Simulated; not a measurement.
## Calculated electrostatic potentials at the O nuclei for LiMg6GaO8

Cell: a computed structure from the Materials Project (it need not be an observed phase), taken as it stands.

Space group P4/mmm (No. 123); a = 4.2458, c = 8.4730 Å.

```csv
site,Wyckoff,site symmetry,x,y,z
Li,1a,4/mmm,0.0000,0.0000,0.0000
Mg2,1c,4/mmm,0.5000,0.5000,0.0000
Mg3,1d,4/mmm,0.5000,0.5000,0.5000
Mg4,4i,2mm.,0.0000,0.5000,0.2386
Ga,1b,4/mmm,0.0000,0.0000,0.5000
O9,2g,4mm,0.0000,0.0000,0.2731
O11,2h,4mm,0.5000,0.5000,0.2535
O13,2f,mmm.,0.0000,0.5000,0.0000
O14,2e,mmm.,0.0000,0.5000,0.5000
```

One atom of each set is listed.

Method: Kohn–Sham DFT, PBE, plane waves and PAW, scalar-relativistic, 420 eV cutoff, Γ-centred 6×6×3 k-points, Fermi–Dirac smearing 0.02 eV.

The potential at a nucleus is that of all electrons and the other nuclei. A higher potential binds the core electrons more strongly, so differences between sites of one element are the initial-state part of core-level shifts.

(1) Rank the O sites by the potential at the nucleus, lowest first, and give each against the lowest.
A. O14: 4 Mg at 2.12–2.21 Å, 2 Ga at 2.12 Å
B. O11: 6 Mg at 2.09–2.15 Å
C. O9: 1 Ga at 1.92 Å, 4 Mg at 2.14 Å, 1 Li at 2.31 Å
D. O13: 4 Mg at 2.02–2.12 Å, 2 Li at 2.12 Å

Results:

(1) D (0.00 V), B (0.80 V), C (1.35 V), A (1.56 V).

Run time: the run behind this (16 atoms in its input) took 26 s on one thread of Arm Neoverse V1. Launch command: `dft run input.yaml --threads 1 --pin off --max-ram 2560MiB --backend cpu --events-out ev --progress --plain --runs-dir out`. The host was shared, so the time is rough. The program was a development build.
